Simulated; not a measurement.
Input file for the program:

Input:
```yaml
crystal:
  lattice:
    - [7.7091807137, 0.0, 0.0]
    - [0.0, 7.7091807137, 0.0]
    - [0.0, 0.0, 4.4564154435]
  atoms:
    - { symbol: La, position: [0.3191882509, 0.8191882509, 0.5] }
    - { symbol: La, position: [0.6808117491, 0.1808117491, 0.5] }
    - { symbol: La, position: [0.1808117491, 0.3191882509, 0.5] }
    - { symbol: La, position: [0.8191882509, 0.6808117491, 0.5] }
    - { symbol: In, position: [0.0, 0.0, 0.0] }
    - { symbol: In, position: [0.5, 0.5, 0.0] }
    - { symbol: Ge, position: [0.3843671977, 0.1156328023, 0.0] }
    - { symbol: Ge, position: [0.6156328023, 0.8843671977, 0.0] }
    - { symbol: Ge, position: [0.8843671977, 0.3843671977, 0.0] }
    - { symbol: Ge, position: [0.1156328023, 0.6156328023, 0.0] }
kpoints:
  mp_grid: { grid: [6, 6, 9] }
hamiltonian:
  xc: r2scan
  pseudopotentials: { kind: paw }
scf:
  occupations: { method: gaussian, width: 0.05 }
relax:
  f_tol: 0.01
  max_steps: 60
  cell: { stress_tol: 0.008 }
output: { eigenvalues: true }
```

Output (shortened):

```
Pseudopotential: La, paw, valence charge 11
Pseudopotential: In, paw, valence charge 13
Pseudopotential: Ge, paw, valence charge 14
Functional definition: r2SCAN
Crystal: 10 atoms, lattice volume = 264.851 Å³
Basis set: ecut = 500 eV, 6781 PW (Γ), exchange–correlation on 240×240×144 points (64 copies of the dense FFT grid, shifted against one another)
Bands: 76, of which v1, the nominal top of the filled ones, is band 63 counted from 1 (62 counted from 0)
Symmetry: 16 space group operations
Space group: P4/mbm (ITA 127), of the structure as read, at distance tolerance 6.4e-5 Å
k-points: 50 of 324
SCF iter   1: F=—  HF=-53502.472103 eV  |F-HF|=—  |Δ(HF+E_count)|=         —  Δρ=9.12e-3  dr2=4.59e-1  dr2_τ=2.52e-2  ethr=1.77e-3  ⟨swp⟩=7.1  Hψ=15760  notcnv=0  defer=61
preconditioner: auto → Kerker (q_TF=auto, 2.411 Å⁻¹)
SCF iter   2: F=—  HF=-53502.676309 eV  |F-HF|=—  |Δ(HF+E_count)|=   2.04e-1  Δρ=5.07e-3  dr2=1.76e-1  dr2_τ=1.59e-3  ethr=3.64e-4  ⟨swp⟩=3.8  Hψ=8024  notcnv=0  defer=376
SCF iter   3: F=—  HF=-53502.644416 eV  |F-HF|=—  |Δ(HF+E_count)|=   3.19e-2  Δρ=2.05e-3  dr2=1.96e-2  dr2_τ=5.32e-4  ethr=1.40e-4  ⟨swp⟩=3.9  Hψ=7203  notcnv=0  defer=376
SCF iter   4: F=—  HF=-53502.640956 eV  |F-HF|=—  |Δ(HF+E_count)|=   3.46e-3  Δρ=6.64e-4  dr2=1.30e-3  dr2_τ=5.77e-5  ethr=1.56e-5  ⟨swp⟩=3.0  Hψ=6860  notcnv=0  defer=376
SCF iter   5: F=—  HF=-53502.641285 eV  |F-HF|=—  |Δ(HF+E_count)|=   3.30e-4  Δρ=2.97e-4  dr2=4.80e-4  dr2_τ=3.89e-6  ethr=1.03e-6  ⟨swp⟩=3.0  Hψ=8172  notcnv=0  defer=376
SCF iter   6: F=—  HF=-53502.641367 eV  |F-HF|=—  |Δ(HF+E_count)|=   8.17e-5  Δρ=7.33e-5  dr2=2.48e-5  dr2_τ=3.32e-7  ethr=3.81e-7  ⟨swp⟩=2.9  Hψ=7092  notcnv=0  defer=376
SCF iter   7: F=—  HF=-53502.641352 eV  |F-HF|=—  |Δ(HF+E_count)|=   1.55e-5  Δρ=2.81e-5  dr2=3.37e-6  dr2_τ=1.96e-8  ethr=1.97e-8  ⟨swp⟩=2.0  Hψ=5796  notcnv=0  defer=376
SCF iter   8: F=—  HF=-53502.641352 eV  |F-HF|=—  |Δ(HF+E_count)|=   2.68e-7  Δρ=5.74e-6  dr2=2.12e-7  dr2_τ=1.86e-9  ethr=2.68e-9  ⟨swp⟩=2.0  Hψ=6413  notcnv=0  defer=376
SCF iter   9: F=-53502.641352 eV  HF=-53502.641352 eV  |F-HF|=6.66e-9  |Δ(HF+E_count)|=   3.85e-8  Δρ=2.35e-6  dr2=3.50e-8  dr2_τ=1.73e-10  ethr=7.94e-11  ⟨swp⟩=18.4  Hψ=21175  notcnv=0
SCF 1 converged in 9 iterations: F = -53502.641352 eV  dr2 = 3.50e-8
relax step   1: F+E_penalty+E_count = -53502.64135183 eV  Δ(F+E_penalty+E_count) = +0.000e0 eV  max|allowed force component| = 5.808e-3 eV/Å  Δτ_max = 0.0000 Å  P = -0.023 GPa  Ω = 264.851 Å³  (9 SCF iters, dr2 threshold 1.00e-7 eV, accepted)
Crystal: 10 atoms, lattice volume = 264.721 Å³
iter 1 solved again at ethr=5.70e-9 eV; its pass at ethr=3.10e-3 eV (dr2=7.18e-6 eV) is discarded
SCF iter   1: F=—  HF=-53502.641348 eV  |F-HF|=—  |Δ(HF+E_count)|=         —  Δρ=4.87e-5  dr2=6.55e-6  dr2_τ=2.07e-5  ethr=5.70e-9  ⟨swp⟩=3.1  Hψ=18989  notcnv=0
preconditioner: auto → Kerker (q_TF=auto, 2.411 Å⁻¹)
SCF iter   2: F=—  HF=-53502.641405 eV  |F-HF|=—  |Δ(HF+E_count)|=   5.65e-5  Δρ=3.19e-5  dr2=3.61e-6  dr2_τ=3.40e-8  ethr=5.20e-9  ⟨swp⟩=2.0  Hψ=6969  notcnv=0
SCF iter   3: F=—  HF=-53502.641404 eV  |F-HF|=—  |Δ(HF+E_count)|=   4.70e-7  Δρ=6.37e-6  dr2=2.81e-7  dr2_τ=1.06e-8  ethr=2.86e-9  ⟨swp⟩=2.0  Hψ=4521  notcnv=0
SCF iter   4: F=—  HF=-53502.641404 eV  |F-HF|=—  |Δ(HF+E_count)|=   5.26e-8  Δρ=3.87e-6  dr2=5.14e-8  dr2_τ=7.25e-10  ethr=2.23e-10  ⟨swp⟩=2.0  Hψ=6871  notcnv=0
SCF iter   5: F=—  HF=-53502.641404 eV  |F-HF|=—  |Δ(HF+E_count)|=   2.20e-8  Δρ=2.07e-6  dr2=1.22e-8  dr2_τ=1.76e-10  ethr=4.08e-11  ⟨swp⟩=2.0  Hψ=6845  notcnv=0
SCF iter   6: F=-53502.641404 eV  HF=-53502.641404 eV  |F-HF|=6.84e-10  |Δ(HF+E_count)|=   6.80e-9  Δρ=7.35e-7  dr2=2.15e-9  dr2_τ=3.19e-11  ethr=3.15e-12  ⟨swp⟩=8.7  Hψ=18214  notcnv=0
SCF 2 converged in 6 iterations: F = -53502.641404 eV  dr2 = 2.15e-9
relax step   2: F+E_penalty+E_count = -53502.64140443 eV  Δ(F+E_penalty+E_count) = -5.260e-5 eV  max|allowed force component| = 1.765e-3 eV/Å  Δτ_max = 0.0007 Å  P = +0.018 GPa  Ω = 264.721 Å³  energy of the carried Pulay correction = +3.015e-5 eV  (6 SCF …
Crystal: 10 atoms, lattice volume = 264.800 Å³
iter 1 solved again at ethr=1.63e-9 eV; its pass at ethr=3.10e-3 eV (dr2=2.06e-6 eV) is discarded
SCF iter   1: F=—  HF=-53502.641384 eV  |F-HF|=—  |Δ(HF+E_count)|=         —  Δρ=2.00e-5  dr2=2.28e-6  dr2_τ=2.58e-6  ethr=1.63e-9  ⟨swp⟩=2.2  Hψ=18157  notcnv=0
preconditioner: auto → Kerker (q_TF=auto, 2.411 Å⁻¹)
SCF iter   2: F=—  HF=-53502.641393 eV  |F-HF|=—  |Δ(HF+E_count)|=   8.78e-6  Δρ=1.26e-5  dr2=9.55e-7  dr2_τ=5.90e-9  ethr=1.63e-9  ⟨swp⟩=2.0  Hψ=6964  notcnv=0
SCF iter   3: F=—  HF=-53502.641392 eV  |F-HF|=—  |Δ(HF+E_count)|=   1.93e-7  Δρ=3.77e-6  dr2=9.74e-8  dr2_τ=1.78e-9  ethr=7.58e-10  ⟨swp⟩=2.0  Hψ=4473  notcnv=0
SCF iter   4: F=—  HF=-53502.641392 eV  |F-HF|=—  |Δ(HF+E_count)|=   1.22e-8  Δρ=1.68e-6  dr2=6.71e-9  dr2_τ=2.26e-10  ethr=7.73e-11  ⟨swp⟩=2.0  Hψ=6775  notcnv=0
SCF iter   5: F=—  HF=-53502.641392 eV  |F-HF|=—  |Δ(HF+E_count)|=  8.95e-10  Δρ=8.51e-7  dr2=2.25e-9  dr2_τ=3.90e-11  ethr=1.21e-12  ⟨swp⟩=5.0  Hψ=16045  notcnv=0
SCF iter   6: F=-53502.641392 eV  HF=-53502.641392 eV  |F-HF|=1.02e-10  |Δ(HF+E_count)|=  6.11e-10  Δρ=3.13e-7  dr2=3.26e-10  dr2_τ=4.01e-12  ethr=1.21e-12  ⟨swp⟩=4.0  Hψ=13500  notcnv=0
SCF 3 converged in 6 iterations: F = -53502.641392 eV  dr2 = 3.26e-10
relax step   3: F+E_penalty+E_count = -53502.64139247 eV  Δ(F+E_penalty+E_count) = +1.196e-5 eV  max|allowed force component| = 2.859e-4 eV/Å  Δτ_max = 0.0002 Å  P = +0.000 GPa  Ω = 264.800 Å³  energy of the carried Pulay correction = +1.210e-5 eV  (6 SCF …
Crystal: 10 atoms, lattice volume = 264.800 Å³
iter 1 solved again at ethr=6.35e-8 eV; its pass at ethr=3.10e-3 eV (dr2=7.99e-5 eV) is discarded
SCF iter   1: F=—  HF=-53502.641413 eV  |F-HF|=—  |Δ(HF+E_count)|=         —  Δρ=9.27e-7  dr2=7.33e-10  dr2_τ=7.17e-10  ethr=6.35e-8  ⟨swp⟩=3.8  Hψ=27338  notcnv=0
preconditioner: auto → Kerker (q_TF=auto, 2.411 Å⁻¹)
SCF iter   2: F=—  HF=-53502.641386 eV  |F-HF|=—  |Δ(HF+E_count)|=   2.65e-5  Δρ=5.58e-7  dr2=4.16e-10  dr2_τ=6.45e-11  ethr=1.00e-12  ⟨swp⟩=4.0  Hψ=13215  notcnv=0
SCF iter   3: F=—  HF=-53502.641386 eV  |F-HF|=—  |Δ(HF+E_count)|=  1.46e-10  Δρ=3.99e-7  dr2=2.16e-10  dr2_τ=3.00e-11  ethr=1.00e-12  ⟨swp⟩=2.0  Hψ=4800  notcnv=0
SCF iter   4: F=—  HF=-53502.641386 eV  |F-HF|=—  |Δ(HF+E_count)|=  1.02e-10  Δρ=1.29e-7  dr2=3.43e-11  dr2_τ=4.20e-12  ethr=1.00e-12  ⟨swp⟩=2.0  Hψ=5008  notcnv=0
SCF iter   5: F=—  HF=-53502.641386 eV  |F-HF|=—  |Δ(HF+E_count)|=  1.46e-11  Δρ=8.50e-8  dr2=1.04e-11  dr2_τ=1.02e-12  ethr=1.00e-12  ⟨swp⟩=1.0  Hψ=3800  notcnv=0
SCF iter   6: F=—  HF=-53502.641386 eV  |F-HF|=—  |Δ(HF+E_count)|=  1.46e-11  Δρ=4.09e-8  dr2=2.58e-12  dr2_τ=3.54e-13  ethr=1.00e-12  ⟨swp⟩=1.0  Hψ=3800  notcnv=0
SCF iter   7: F=-53502.641386 eV  HF=-53502.641386 eV  |F-HF|=2.18e-11  |Δ(HF+E_count)|=  3.64e-11  Δρ=1.65e-8  dr2=3.75e-13  dr2_τ=4.76e-14  ethr=1.00e-12  ⟨swp⟩=9.6  Hψ=18288  notcnv=0
SCF 4 converged in 7 iterations: F = -53502.641386 eV  dr2 = 3.75e-13
relax step   4: F+E_penalty+E_count = -53502.64138622 eV  Δ(F+E_penalty+E_count) = +6.252e-6 eV  max|allowed force component| = 2.852e-4 eV/Å  Δτ_max = 0.0000 Å  P = +0.000 GPa  Ω = 264.800 Å³  stress off target by 5.55e-4 GPa  SCF on the basis re-selected at …
basis re-selected at this cell: Δ(F+E_penalty+E_count) = +6.252e-6 eV, ΔP =  0.000 GPa vs the last step
the relaxation is at rest under the 16 symmetry operations that the run kept from its start: a minimum is not shown …
SCF converged after 7 iterations
Stability not checked: this state was not tested for a lower state beside it, because too few of the mixer's solves of this state at the end of the SCF gave a …
Free energy (F): -53502.641386 eV
Harris-Foulkes:  -53502.641386 eV  (|F-HF|=2.18e-11)
Internal energy: -53502.634230 eV  (E = F + TS)
E sigma→0 (E₀):  -53502.637808 eV
Entropy (-TS):   -0.007156 eV (-0.716 meV/atom)
Fermi energy:    11.334661 eV
--- Per-component energies (eV) ---
  E_band       = -670.725198
  E_kinetic    = 1697.565250
  E_local      = -13367.294800  (includes V_loc(G=0)·N_el)
  E_nonlocal   = 2783.870966
  E_hartree    = 5725.190121
  E_xc         = -1210.662828
  E_vxc        = -1131.310304  (∫ρ·V_xc dr)
  E_paw        = -38248.042026  (= ΣΔE_a)
  E_vpaw       = -2166.816233  (= ΣTr[D̂ρ^β])
  E_aug_tail   = 0.000089  (compensation charges beyond the density's cutoff)
  E_vtau       = 62.879548  (kinetic-family band-sum trace: ∫τ·v_τ [+ j·A + Jᵃ·Aᵃ] dr)
  E_ewald      = -10881.123080
  E_core_change = -2.137922  (= ΣΔE_core)
  E_smearing   = -0.007156  (= −TS)
  E_closure    =  0.000000  (closes the sum)
  Σ components = -53502.641386   (vs F -53502.641386, Δ=0.00e0)
  [band-id]    e_kinetic+e_local+e_nonlocal+2·e_hartree+e_vxc+e_vpaw+e_augmentation_tail+e_vtau = -670.725242   (vs E_band -670.725198, Δ=-4.35e-5)
--- Forces (eV/Å), atoms counted from 1 ---
  atom   1  La     0.00022787     0.00022787     0.00000000
  atom   2  La    -0.00022787    -0.00022787     0.00000000
  atom   3  La    -0.00022787     0.00022787     0.00000000
  atom   4  La     0.00022787    -0.00022787     0.00000000
  atom   5  In     0.00000000     0.00000000     0.00000000
  atom   6  In     0.00000000     0.00000000     0.00000000
  atom   7  Ge     0.00028517    -0.00028517     0.00000000
  atom   8  Ge    -0.00028517     0.00028517     0.00000000
  atom   9  Ge     0.00028517     0.00028517     0.00000000
  atom  10  Ge    -0.00028517    -0.00028517     0.00000000
  max |Σ_I F_I| component: 3.30e-17 eV/Å
--- Stress (GPa, compression-positive) ---
       -0.000245       0.000000       0.000000
        0.000000      -0.000245       0.000000
        0.000000       0.000000       0.000555
  P = ⅓ Tr σ = 0.0000 GPa (0.000 kbar)
--- Band table (eV; the first three rows and the last of 50) ---
  k-point 0: bands = ["-22.6084", "-22.5536", "-22.5536", "-22.5402", "-13.4121", "-13.4110", "-13.3466", "-13.3466", "-13.3007", "-13.2972", "-13.2655", "-13.2651", "-13.2522", "-13.2522", "-13.2460", "-13.2460", "-13.2333", "-13.2329", "-13.2327", …
  k-point 1: bands = ["-22.6070", "-22.5525", "-22.5525", "-22.5392", "-13.4123", "-13.4109", "-13.3467", "-13.3467", "-13.3000", "-13.2977", "-13.2655", "-13.2651", "-13.2523", "-13.2523", "-13.2456", "-13.2456", "-13.2335", "-13.2328", "-13.2325", …
  k-point 2: bands = ["-22.6035", "-22.5498", "-22.5498", "-22.5365", "-13.4126", "-13.4109", "-13.3470", "-13.3470", "-13.2989", "-13.2981", "-13.2655", "-13.2651", "-13.2524", "-13.2524", "-13.2450", "-13.2450", "-13.2341", "-13.2331", "-13.2314", …
  k-point 49: bands = ["-22.5641", "-22.5641", "-22.5448", "-22.5448", "-13.4119", "-13.4119", "-13.3480", "-13.3480", "-13.2981", "-13.2981", "-13.2648", "-13.2648", "-13.2526", "-13.2526", "-13.2442", "-13.2442", "-13.2345", "-13.2345", "-13.2296", …
--- Relaxed structure (3 steps of the walk, 3 accepted, 1 SCFs on fresh bases) ---
  F+E_penalty+E_count = -53502.64138622 eV   max|allowed force component| = 2.852e-4 eV/Å   (the final SCF, on the basis selected at the relaxed cell)
  cell:  # Å, volume = 264.8000 Å³
    - [7.710418540496191, 0.0, 0.0]
    - [0.0, 7.710418540496191, 0.0]
    - [0.0, 0.0, 4.454122349427443]
  atoms:
    - { symbol: La, position: [0.31914907152092775, 0.8191490715209276, 0.5] }
    - { symbol: La, position: [0.6808509284790724, 0.1808509284790723, 0.5] }
    - { symbol: La, position: [0.1808509284790723, 0.31914907152092775, 0.5] }
    - { symbol: La, position: [0.8191490715209276, 0.6808509284790724, 0.5] }
    - { symbol: In, position: [0.0, 0.0, 0.0] }
    - { symbol: In, position: [0.5, 0.5, 0.0] }
    - { symbol: Ge, position: [0.384453723167048, 0.11554627683295202, 0.0] }
    - { symbol: Ge, position: [0.615546276832952, 0.884453723167048, 0.0] }
    - { symbol: Ge, position: [0.884453723167048, 0.384453723167048, 0.0] }
    - { symbol: Ge, position: [0.11554627683295202, 0.615546276832952, 0.0] }
```

Cost: very roughly 18 core-minutes on shared cores.

The workflow started from a Materials Project entry (that database holds measured and hypothetical structures alike); the Crystallography Open Database copy checked does not list it. Whether it is the stable phase at ambient conditions was not checked. Symmetry was held in the r²SCAN relaxation; whether a distortion lowers the energy is not shown. Spin–orbit coupling is left out wherever it is not named.

Potentials: the later of the program's two PAW sets.

The program is a plane-wave DFT code.
